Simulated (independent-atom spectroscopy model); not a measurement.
Simulated: angle-resolved photoelectron peak ratio of a uniform film on a substrate, with effective attenuation lengths from TPP-2M inelastic mean free paths (nominal band gaps) corrected for elastic scattering by the single-scattering albedo, Dirac-Hartree-Slater cross sections, magic-angle geometry in the dipole approximation. Angles are from the surface normal. Film LiF (2.43 g/cm³) on SrTiO₃ (5.12 g/cm³), photon energy 1253.6 eV, peaks F 1s (film) and O 1s (substrate).

Attenuation lengths: 2.27 nm for the film peak in the film, 2.78 nm for the substrate peak in the film and 1.25 nm in the substrate.

Q: The model is R = R∞·[1 − exp(−d/(L_f cos θ))]/exp(−d/(L_s cos θ)), with L_f and L_s the lengths of the film and substrate peaks in the film, and R∞ = 3.051 the ratio of the two bulk signals. How thick is the film?

```
emission angle (°)  film/substrate ratio
                 0                 0.721
                10                 0.733
                20                 0.771
                30                 0.842
                40                 0.963
                45                  1.05
                50                  1.17
                55                  1.33
```

A: d = 0.50 nm. At normal emission 1 − exp(−d/L_f) = 0.197 and exp(−d/L_s) = 0.835, which gives R ≈ 0.721.
